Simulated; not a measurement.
# AcRu (CrB-type structure)

Computed with an electronic-structure code (plane waves, PAW, 600 eV cutoff): PBE, scalar-relativistic, no spin polarisation, 8×8×8 k-mesh, Gaussian smearing of 0.05 eV. The datasets are the program's generated set soft_2.

```cif
data_structure
_symmetry_space_group_name_H-M 'P 1'
_symmetry_Int_Tables_number 1
_cell_length_a 5.9979
_cell_length_b 5.9979
_cell_length_c 4.4544
_cell_angle_alpha 90.000
_cell_angle_beta 90.000
_cell_angle_gamma 134.053
_cell_volume 115.17
loop_
_atom_site_label
_atom_site_type_symbol
_atom_site_fract_x
_atom_site_fract_y
_atom_site_fract_z
_atom_site_occupancy
Ac1 Ac 0.85551 0.14449 0.25000 1
Ac2 Ac 0.14449 0.85551 0.75000 1
Ru1 Ru 0.54233 0.45767 0.25000 1
Ru2 Ru 0.45767 0.54233 0.75000 1
```

This is a trial structure made by placing the elements on a prototype's sites, so it needn't be the stable form.

Path: Γ–Y–C0 | Σ0–Γ–Z–A0 | E0–T–Y | Γ–S–R–Z–T, with Γ = (0.000, 0.000, 0.000), Y = (-0.500, 0.500, 0.000), C0 = (-0.295, 0.705, 0.000), Σ0 = (0.295, 0.295, 0.000), Z = (0.000, 0.000, 0.500), A0 = (0.295, 0.295, 0.500), E0 = (-0.295, 0.705, 0.500), T = (-0.500, 0.500, 0.500), S = (0.000, 0.500, 0.000), R = (0.000, 0.500, 0.500) in reciprocal vectors of the calculation's cell.

Question: Is it a metal or an insulator, and if it has a gap, where are the band edges on this path?

Answer: A metal: bands cross the Fermi level.

Levels between -4 and 4 eV from the Fermi level at the path's named points:
| point | below E_F (eV) | above E_F (eV) |
| --- | --- | --- |
| Γ | -3.64 -3.34 -2.78 -2.34 -1.75 -1.69 -1.53 -1.28 -1.19 -0.51 | 0.22 1.15 1.27 1.36 1.70 1.72 2.94 3.05 3.33 |
| Y | -3.68 -2.99 -2.84 -2.05 -2.02 -1.83 -1.59 -1.52 -1.50 -1.33 | 0.01 0.40 1.46 2.06 2.86 2.90 2.93 3.46 3.57 3.82 |
| C0 and Σ0 | -3.69 -3.44 -2.80 -2.65 -2.04 -2.04 -1.74 -1.50 -1.21 -0.63 -0.63 | 0.27 0.41 0.44 0.61 2.18 2.46 2.77 2.86 3.40 3.49 |
| Z | -3.96 -3.96 -2.53 -2.53 -2.35 -2.35 -1.89 -1.89 -1.12 -1.12 | 0.11 0.11 1.22 1.22 1.90 1.90 2.50 2.50 |
| A0 and E0 | -3.77 -3.77 -2.98 -2.98 -1.77 -1.77 -1.55 -1.55 -0.79 -0.79 | 0.19 0.19 0.93 0.93 1.55 1.55 2.58 2.58 |
| T | -3.80 -3.80 -2.70 -2.70 -2.42 -2.42 -1.97 -1.97 -1.20 -1.20 -0.23 -0.23 | 2.08 2.08 2.39 2.39 3.19 3.19 3.40 3.40 3.40 3.40 |
| S | -3.64 -3.45 -2.62 -2.54 -2.10 -1.90 -1.84 -1.52 -1.43 -1.22 -0.45 | 0.08 0.57 0.76 1.07 1.76 2.13 2.48 3.58 3.69 3.93 |
| R | -3.77 -3.77 -2.94 -2.94 -2.06 -2.06 -1.41 -1.41 -0.68 -0.68 | 0.37 0.37 0.96 0.96 1.89 1.89 2.14 2.14 |

Spin–orbit coupling, which matters for such heavy elements, is left out.

Timing: a run of the PBE single point behind this (4 atoms in its input) took 3.8 min on 2 threads (processor not recorded). The program was a development build.
